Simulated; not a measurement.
A run. Input:

Input:
```yaml
crystal:
  lattice:
    - [3.8874494242, 0.0, 0.0]
    - [0.0, 3.8874494242, 0.0]
    - [0.0, 0.0, 3.6641842183]
  atoms:
    - { symbol: Mn, position: [0.0, 0.0, 0.0], spin: 3.78 }
    - { symbol: Mn, position: [0.5, 0.5, 0.0], spin: -3.78 }
    - { symbol: Pd, position: [0.5, 0.0, 0.5], spin: 0.0 }
    - { symbol: Pd, position: [0.0, 0.5, 0.5], spin: 0.0 }
kpoints:
  mp_grid: { grid: [11, 11, 11] }
  band_path:
    path:
      - [[0.0, 0.0, 0.0], [0.0, 0.5, 0.0], [0.5, 0.5, 0.0], [0.0, 0.0, 0.0], [0.0, 0.0, 0.5], [0.0, 0.5, 0.5], [0.5, 0.5, 0.5], [0.0, 0.0, 0.5]]  # Γ-X-M-Γ-Z-R-A-Z
      - [[0.0, 0.5, 0.0], [0.0, 0.5, 0.5]]  # X-R
      - [[0.5, 0.5, 0.0], [0.5, 0.5, 0.5]]  # M-A
    npoints: 12
basis: { xc_grid: 2 }
hamiltonian:
  xc: pbesol
  pseudopotentials: { kind: paw }
magnetization: { spin_polarized: true }
scf:
  n_extra_bands: 12
  convergence: { dr2_threshold: 0.0000000001 }
  occupations: { method: gaussian, width: 0.1 }
checkpoint: { write: metal.run }
output:
  forces: true
  stress: true
  eigenvalues: true
  cutoff_correction: 700 eV
  dos:
    e_range: [-15.0, 12.0]
    de: 0.05
    nscf_kmesh: { grid: [16, 16, 17] }
    projected: { site_lists: { cell: [Mn, Pd] } }
```

Output (shortened):

```
Pseudopotential: Mn, paw, valence charge 15
Pseudopotential: Pd, paw, valence charge 18
Functional definition: PBEsol
Crystal: 4 atoms, lattice volume = 55.374 Å³
Basis set: ecut = 420 eV, 1093 PW (Γ), exchange–correlation on 54×54×50 points (8 copies of the dense FFT grid, shifted against one another)
Bands: 45, of which v1, the nominal top of the filled ones, is band 33 counted from 1 (32 counted from 0)
Symmetry: 16 space group operations
Space group: P4/mmm (ITA 123), of the structure as read, at distance tolerance 3.8e-5 Å
k-points: 126 of 1331
Starting moments: Σ|m| = 7.56 μB on 2 of 4 sites
Starting magnetic order: antiferromagnet; a translation exchanges its spin sublattices: spin-degenerate at every k-point
the translation (0.5, 0.5, 0) carries every atom to within crystal.symmetry.tolerance of an atom of its element with the starting moment reversed, but both …
SCF iter   1: F=—  HF=-21556.386200 eV  |F-HF|=—  |Δ(HF+E_count)|=         —  Δρ=1.22e-1 (↑1.22e-1 ↓1.22e-1)  dr2=4.45e1  dr2_m=5.78e-1  M=0.000 μB ∫|m|=6.399 μB  β_m=0.30  ethr=3.10e-3  ⟨swp⟩=5.4  Hψ=37885  notcnv=0  defer=249
Mixer restart at iter 1: flushing history
preconditioner: auto → Kerker (q_TF=auto, 2.809 Å⁻¹)
spin=Collinear: Kerker preconditioning applied to the charge; magnetization (m = ρ↑ − ρ↓) channel mixes plain (no charge-response kernel on spin).
SCF iter   2: F=—  HF=-21552.636977 eV  |F-HF|=—  |Δ(HF+E_count)|=    3.75e0  Δρ=4.51e-2 (↑4.51e-2 ↓4.51e-2)  dr2=6.64e0  dr2_m=1.54e-2  M= 0.000 μB ∫|m|=7.195 μB  β_m=0.38  ethr=3.10e-3  ⟨swp⟩=2.7  Hψ=22356  notcnv=0  defer=1032
SCF iter   3: F=—  HF=-21551.816532 eV  |F-HF|=—  |Δ(HF+E_count)|=   8.20e-1  Δρ=2.11e-2 (↑2.11e-2 ↓2.11e-2)  dr2=5.04e-1  dr2_m=1.04e-1  M=0.000 μB ∫|m|=7.576 μB  β_m=0.58  ethr=3.10e-3  ⟨swp⟩=2.0  Hψ=18499  notcnv=0  defer=1066
SCF iter   4: F=—  HF=-21551.755865 eV  |F-HF|=—  |Δ(HF+E_count)|=   6.07e-2  Δρ=7.54e-3 (↑7.54e-3 ↓7.54e-3)  dr2=5.70e-2  dr2_m=4.21e-3  M= 0.000 μB ∫|m|=7.660 μB  β_m=0.57  ethr=7.63e-4  ⟨swp⟩=2.6  Hψ=18725  notcnv=0  defer=1070
SCF iter   5: F=—  HF=-21551.741592 eV  |F-HF|=—  |Δ(HF+E_count)|=   1.43e-2  Δρ=2.99e-3 (↑2.99e-3 ↓2.99e-3)  dr2=5.25e-3  dr2_m=2.79e-3  M= 0.000 μB ∫|m|=7.716 μB  β_m=0.68  ethr=8.64e-5  ⟨swp⟩=2.9  Hψ=22897  notcnv=0  defer=1032
SCF iter   6: F=—  HF=-21551.745459 eV  |F-HF|=—  |Δ(HF+E_count)|=   3.87e-3  Δρ=1.57e-3 (↑1.57e-3 ↓1.57e-3)  dr2=4.80e-3  dr2_m=2.76e-4  M= 0.000 μB ∫|m|=7.736 μB  β_m=0.84  ethr=7.96e-6  ⟨swp⟩=2.6  Hψ=16552  notcnv=0  defer=1032
SCF iter   7: F=—  HF=-21551.746784 eV  |F-HF|=—  |Δ(HF+E_count)|=   1.33e-3  Δρ=7.64e-4 (↑7.61e-4 ↓7.64e-4)  dr2=5.56e-4  dr2_m=2.00e-4  M=0.000 μB ∫|m|=7.742 μB  β_m=0.89  ethr=7.27e-6  ⟨swp⟩=2.1  Hψ=12927  notcnv=0  defer=1032
SCF iter   8: F=—  HF=-21551.746733 eV  |F-HF|=—  |Δ(HF+E_count)|=   5.10e-5  Δρ=4.15e-4 (↑4.15e-4 ↓4.07e-4)  dr2=2.90e-5  dr2_m=7.10e-5  M= 0.000 μB ∫|m|=7.745 μB  β_m=0.95  ethr=8.43e-7  ⟨swp⟩=2.0  Hψ=13965  notcnv=0  defer=1032
SCF iter  16: F=-21551.746723 eV  HF=-21551.746723 eV  |F-HF|=7.28e-12  |Δ(HF+E_count)|=    0.00e0  Δρ=7.93e-8 (↑6.39e-8 ↓7.93e-8)  dr2=1.30e-11  dr2_m=7.13e-14  M=0.000 μB ∫|m|=7.744 μB  ethr=1.00e-12  ⟨swp⟩=8.2  Hψ=46626  notcnv=0
SCF 1 converged in 16 iterations: F = -21551.746723 eV  dr2 = 1.30e-11
NSCF: frozen V_eff on 111 k-points
the translation (0.5, 0.5, 0) carries every atom to within crystal.symmetry.tolerance of an atom of its element with the starting moment reversed, but both …
NSCF: frozen V_eff on 405 k-points
the translation (0.5, 0.5, 0) carries every atom to within crystal.symmetry.tolerance of an atom of its element with the starting moment reversed, but both …
SCF converged after 16 iterations
Magnetization: 0.0000 μB (33.0000 up, 33.0000 down)
Absolute magnetization: 7.7510 μB (∫|ρ↑−ρ↓|, with the PAW one-centre terms)
Spin contamination: 3.9463 ħ² per cell (⟨S²⟩ above its minimum at these occupations)
Per-site moments (μB) at R_I (Å): [(3.6283202403884625, 1.1018173253723607), (-3.6283201635242532, 1.1018173253723607), (-3.679438854804045e-8, 1.1018173253723607), (-3.6794389034080013e-8, 1.1018173253723607)]
Free energy (F): -21551.746723 eV
Harris-Foulkes:  -21551.746723 eV  (|F-HF|=7.28e-12)
Internal energy: -21551.743752 eV  (E = F + TS)
E sigma→0 (E₀):  -21551.745237 eV
Entropy (-TS):   -0.002970 eV (-0.743 meV/atom)
Estimated correction to a cutoff of 700 eV: -0.009772 eV
Fermi energy:    19.269415 eV
--- Per-component energies (eV) ---
  E_band       = -703.718307
  E_kinetic    = 1631.672854
  E_local      = -7042.762965  (includes V_loc(G=0)·N_el)
  E_nonlocal   = 929.816958
  E_hartree    = 2874.320230
  E_xc         = -561.499617
  E_vxc        = -713.031717  (∫ρ·V_xc dr)
  E_paw        = -9913.190702  (= ΣΔE_a)
  E_vpaw       = -1258.054424  (= ΣTr[D̂ρ^β])
  E_aug_tail   = 0.000417  (compensation charges beyond the density's cutoff)
  E_ewald      = -9471.045276
  E_core_change = 0.944349  (= ΣΔE_core)
  E_smearing   = -0.002970  (= −TS)
  E_closure    =  0.000000  (closes the sum)
  Σ components = -21551.746723   (vs F -21551.746723, Δ=0.00e0)
  [band-id]    e_kinetic+e_local+e_nonlocal+2·e_hartree+e_vxc+e_vpaw+e_augmentation_tail = -703.718417   (vs E_band -703.718307, Δ=-1.10e-4)
--- Forces (eV/Å), atoms counted from 1 ---
  atom   1  Mn     0.00000000     0.00000000     0.00000000
  atom   2  Mn     0.00000000     0.00000000     0.00000000
  atom   3  Pd     0.00000000     0.00000000     0.00000000
  atom   4  Pd     0.00000000     0.00000000     0.00000000
  max |Σ_I F_I| component: 0.0 eV/Å
--- Stress (GPa, compression-positive) ---
        0.004097       0.000000       0.000000
        0.000000       0.004097       0.000000
        0.000000       0.000000       0.006588
  P = ⅓ Tr σ = 0.0049 GPa (0.049 kbar)
--- Band table (eV; the first three rows and the last of 252) ---
  k-point 0 ↑: bands = ["-65.9098", "-65.8720", "-62.2114", "-58.3143", "-31.7367", "-31.7367", "-31.7273", "-31.6526", "-31.5239", "-31.5239", "-31.0640", "-31.0640", "-31.0050", "-27.2668", "-27.2668", "-27.1743", "10.6235", "12.7935", "13.3190", "13.4864", …
  k-point 1 ↑: bands = ["-65.9097", "-65.8720", "-62.2114", "-58.3143", "-31.7353", "-31.7353", "-31.7255", "-31.6532", "-31.5234", "-31.5234", "-31.0658", "-31.0658", "-31.0075", "-27.2671", "-27.2671", "-27.1753", "10.7333", "12.8477", "13.3550", "13.5193", …
  k-point 2 ↑: bands = ["-65.9096", "-65.8719", "-62.2115", "-58.3143", "-31.7316", "-31.7316", "-31.7206", "-31.6547", "-31.5218", "-31.5218", "-31.0706", "-31.0706", "-31.0144", "-27.2680", "-27.2680", "-27.1778", "11.0552", "12.9998", "13.4513", "13.6127", …
  k-point 125 ↓: bands = ["-65.8907", "-65.8899", "-62.2114", "-58.3141", "-31.7940", "-31.7312", "-31.7109", "-31.7101", "-31.5156", "-31.4862", "-31.0621", "-31.0621", "-30.9949", "-27.2678", "-27.2676", "-27.1762", "13.0117", "13.0178", "13.5227", …
```

Cost: about 90 core-seconds (a rough figure) on shared cores.

Its axis ratio, c/a = 1.33 in the two-atom chemical cell (whose a is half the basal diagonal of the magnetic cell above), departs by over 6 % from that of the usual cell of this phase: another minimum, or an error of the functional. Symmetry was held in the PBEsol relaxation, as lowered by the spin order; whether a distortion lowers the energy is not shown. Spin order of the final state: antiferromagnetic, chosen from 5 collinear starts compared on coarse meshes (ties went to the first, and starts can fall back to one state), not a proven ground state. Point labels and valley counts follow the cell and symmetry of the run, lower than the named group. Spin–orbit coupling is left out wherever it is not named.

Potentials: the later of the program's two PAW sets.

The program is a plane-wave DFT code.
